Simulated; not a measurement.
The end point of a relaxation of Si2Mo. These are PBE (plane waves to 420 eV, PAW, scalar-relativistic) values and carry that method's errors.

```
CELL_PARAMETERS angstrom
     -1.60854     1.60854     3.93657
      1.60854    -1.60854     3.93657
      1.60854     1.60854    -3.93657
ATOMIC_POSITIONS crystal
  Mo 0.00000 0.00000 0.00000
  Si 0.33511 0.33511 0.00000
  Si 0.66489 0.66489 0.00000
```

**Question.** Find the space group and the Wyckoff positions (tolerance 0.01 Å).

**Answer.** Space group I4/mmm (No. 139); a = 3.2171 Å, b = 3.2171 Å, c = 7.8731 Å, α = 90.00°, β = 90.00°, γ = 90.00°

```csv
atom,site,symmetry,x,y,z
Mo,2a,4/mmm,0.0000,0.0000,0.0000
Si,4e,4mm,0.0000,0.0000,0.3351
```

This is the AFLOW prototype AB2_tI6_139_a_e (C11_b, as in Si2Mo).

**Question.** Give the shortest distances between elements (the closest pairs, up to four, under 3.6 Å).

**Answer.** Si–Si 2.60 Å; Mo–Si 2.62 Å; Mo–Mo 3.22 Å.

The volume per atom comes out as 13.58 Å³ and the density is 6.20 g/cm³. The band gap is zero (metallic) and the density of states at the Fermi level comes out as about 0.074 states/eV/atom (0.05 eV Fermi–Dirac broadening, 20×20×20 k-mesh).

No spin polarisation in the result.

The run could not lose the symmetry of its start.
